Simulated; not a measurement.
Forces come from PBEsol: a Nosé-Hoover thermostat at fixed volume, 1000 K, steps of 1.5 fs. Spin polarisation is off, nuclei are classical, and the run is far too short for thermal averages. The structure comes from a prototype and may be hypothetical.

```yaml
crystal:
  lattice:
    - [5.5550743633, 0.0, 0.0]
    - [-2.7775371816, 4.8108355186, 0.0]
    - [0.0, 0.0, 6.5014741792]
  atoms:
    - { symbol: La, position: [0.3333333333, 0.6666666667, -0.062499016] }
    - { symbol: La, position: [0.6666666667, 0.3333333333, 0.437500984] }
    - { symbol: Sb, position: [0.3333333333, 0.6666666667, 0.437499016] }
    - { symbol: Sb, position: [0.6666666667, 0.3333333333, 0.937499016] }
kpoints:
  mp_grid: { grid: [6, 6, 2] }
hamiltonian:
  xc: pbesol
scf:
  occupations: { method: fermi_dirac, width: 0.086 }
md:
  ensemble: nvt_nose_hoover
  temperature: 1000
  timestep: 1.5
  n_steps: 40
  initial_velocities: maxwell_boltzmann
  seed: 7911
```

Command: `dft run input.yaml --threads 4 --pin off --max-ram 3686MiB --backend cpu --events-out ev --progress --plain --runs-dir out`. It took 2.4 min on 4 threads of Arm Neoverse V1, on a shared host; peak host memory 0.66 GiB.

```
step  t (fs)  T (K)  free energy F from step 0 (meV/atom)  kinetic energy (meV/atom)  largest force (eV/Å)
   0       0   1000                                   0.0                       96.9                  0.00
   1     1.5    999                                   0.1                       96.9                  0.03
   2       3    998                                   0.2                       96.7                  0.07
   3     4.5    995                                   0.5                       96.5                  0.10
   4       6    992                                   0.8                       96.1                  0.14
   5     7.5    987                                   1.3                       95.7                  0.17
   6       9    981                                   1.8                       95.1                  0.21
   7    10.5    975                                   2.5                       94.5                  0.24
   8      12    967                                   3.2                       93.7                  0.28
   9    13.5    958                                   4.1                       92.9                  0.31
  10      15    949                                   5.0                       92.0                  0.35
  11    16.5    938                                   6.0                       91.0                  0.38
  12      18    927                                   7.1                       89.9                  0.42
  13    19.5    915                                   8.3                       88.7                  0.45
  14      21    902                                   9.6                       87.4                  0.49
  15    22.5    888                                  10.9                       86.1                  0.52
  16      24    874                                  12.3                       84.7                  0.56
  17    25.5    859                                  13.8                       83.3                  0.59
  18      27    844                                  15.3                       81.8                  0.62
  19    28.5    828                                  16.9                       80.3                  0.66
  20      30    811                                  18.5                       78.7                  0.69
  21    31.5    795                                  20.2                       77.0                  0.72
  22      33    778                                  21.9                       75.4                  0.75
  23    34.5    760                                  23.7                       73.7                  0.78
  24      36    743                                  25.4                       72.0                  0.81
  25    37.5    725                                  27.2                       70.3                  0.84
  26      39    708                                  29.0                       68.6                  0.87
  27    40.5    690                                  30.8                       66.9                  0.90
  28      42    672                                  32.6                       65.2                  0.92
  29    43.5    655                                  34.4                       63.5                  0.95
  30      45    638                                  36.2                       61.8                  0.97
  31    46.5    621                                  38.0                       60.2                  0.99
  32      48    604                                  39.7                       58.6                  1.02
  33    49.5    588                                  41.4                       57.0                  1.04
  34      51    572                                  43.1                       55.5                  1.05
  35    52.5    557                                  44.7                       54.0                  1.07
  36      54    542                                  46.3                       52.6                  1.09
  37    55.5    528                                  47.8                       51.2                  1.10
  38      57    515                                  49.3                       49.9                  1.12
  39    58.5    502                                  50.8                       48.7                  1.13
  40      60    490                                  52.1                       47.5                  1.14
```

The temperature goes from 1000 K to 490 K in 60 fs. The thermostat hasn't had time to restore it. The atoms start on their lattice sites with kinetic energy alone, so much of it first passes into potential energy. By the last step the atoms have moved 0.20 Å in the root mean square, the drift of the whole cell taken out, 0.26 Å at most.

Positions (Å) and forces (eV/Å) at step 40:
```
La  -0.143   3.236  -0.531     0.235  -0.123   0.533
La   2.977   1.702   2.970    -0.800  -0.616  -0.527
Sb   0.100   3.106   2.799     0.428   0.562  -0.118
Sb   2.613   1.560   6.139     0.137   0.176   0.111
```
